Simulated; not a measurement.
# Bi₂Te₃: 209Bi nuclear quadrupole resonance

Cell: a Materials Project structure (computed, not necessarily an observed phase), its atoms then relaxed with PBE in this cell.

```
Bi Te
1.0
     2.20907    1.27540   10.75243
    -2.20907    1.27540   10.75243
     0.00000   -2.55081   10.75243
Bi Te
2 3
Direct
  0.60262 0.60262 0.60262
  0.39738 0.39738 0.39738
  0.78444 0.78444 0.78444
  0.00000 0.00000 0.00000
  0.21556 0.21556 0.21556
```

Atoms are numbered from 1 in the order listed; like atoms form one site, named after its first atom.

The numbers come from a DFT calculation (PBE, plane waves and PAW, scalar-relativistic, 420 eV cutoff, Γ-centred 9×9×9 k-points, Fermi–Dirac smearing 0.01 eV).

209Bi: I = 9/2, Q = -516.0 mb (year-2017 value). Static lattice, zero field.

Task: Predict the zero-field 209Bi lines of each site.

Result: For I = 9/2 and η = 0 the lines are |C_Q|/24 times 1, 2, 3 and 4; η shifts the lowest up most.

```
site  atoms  V_zz (10²¹ V/m²)  C_Q (MHz)     η  line frequencies (MHz)
  Bi   1, 2              2.03      -25.4  0.00  1.06, 2.11, 3.17, 4.23
```

An axis of threefold or higher order runs through Bi, so V_zz lies along it and η is zero.

Spin–orbit coupling is left out, which by the program's warning shifts gradients at and beside heavy atoms such as Bi by some per cent, and by up to a factor of two. Newer work puts Q(²⁰⁹Bi) near −420 mb, which would lower these couplings by about a fifth.

Timing: the run behind this (5 atoms in its input) took 3.5 min of wall time on one thread of Arm Neoverse N1, with a peak memory of 0.86 GiB. Launch command: `dft run input.yaml --threads 1 --pin off --max-ram 3072MiB --backend cpu --events-out ev --progress --plain --runs-dir out`. The host was shared with other jobs. The program was a development build.
